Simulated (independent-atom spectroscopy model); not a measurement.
# X-ray reflectivity of Hf / Al₂O₃

Calculated: specular X-ray reflectivity by Parratt recursion with Névot-Croce roughness and Henke factors; no beam divergence or background; θ is the grazing angle of incidence, not 2θ. Photon energy 8047.8 eV; layers from the top.

| layer | density (g/cm³) | thickness (nm) | roughness of its top (nm) |
| --- | --- | --- | --- |
| Hf | 12.11 | 19.3 | 0.63 |
| Al₂O₃ | 3.95 | substrate | 0.26 |

```
θ (°)  log₁₀ R
  0.1    -0.02
 0.15    -0.03
  0.2    -0.04
 0.25    -0.05
  0.3    -0.07
 0.35    -0.10
  0.4    -0.17
 0.45    -0.45
  0.5    -1.23
 0.55    -1.04
  0.6    -1.61
 0.65    -2.07
  0.7    -1.67
 0.75    -1.90
  0.8    -2.81
 0.85    -2.51
  0.9    -2.22
 0.95    -2.48
    1    -3.49
 1.05    -3.09
  1.1    -2.71
 1.15    -2.88
  1.2    -3.73
 1.25    -3.83
  1.3    -3.19
 1.35    -3.21
  1.4    -3.79
 1.45    -5.13
  1.5    -3.71
 1.55    -3.55
  1.6    -3.87
 1.65    -5.23
  1.7    -4.33
 1.75    -3.92
  1.8    -4.04
 1.85    -4.68
  1.9    -5.05
 1.95    -4.36
    2    -4.28
 2.05    -4.61
```

The reflectivity stays below one half from 0.45° on. Away from its ends the grid shows 8 minima deeper than 0.02 in log₁₀ R, and log₁₀ R is -4.6 at 2.05°.
